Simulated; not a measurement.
TePt (CsCl type), relaxed with r²SCAN (plane waves, PAW): a = b = c = 3.4275 Å, α = β = γ = 90.00°.

```
Quantity              Value
--------------------  -----
ΔH_f (eV/atom)         0.27
B₀ by P(V) fit (GPa)    132
```

**Question.** The same phase is relaxed and computed with PBE in the same code. What are the cell and these values now?

**Answer.** a = 3.4424 Å, b = 3.4424 Å, c = 3.4424 Å, α = 90.00°, β = 90.00°, γ = 90.00°.

* **ΔH_f (eV/atom)**: 0.17
* **B₀ by P(V) fit (GPa)**: 126

Typed or built starts, not in the databases checked: TePt, CsCl type. All cells were relaxed under the symmetry of their starts (and spin orders); stability against distortions was not tested throughout. Rows with no word on spin ran without spin polarisation. Scalar-relativistic: spin–orbit coupling is off unless named, which matters more the heavier the elements.

Potentials: the later of the program's two PAW sets.

The program is a plane-wave DFT code.

Formation energies count from the lowest solids of the elements computed at the same level, not from gases.
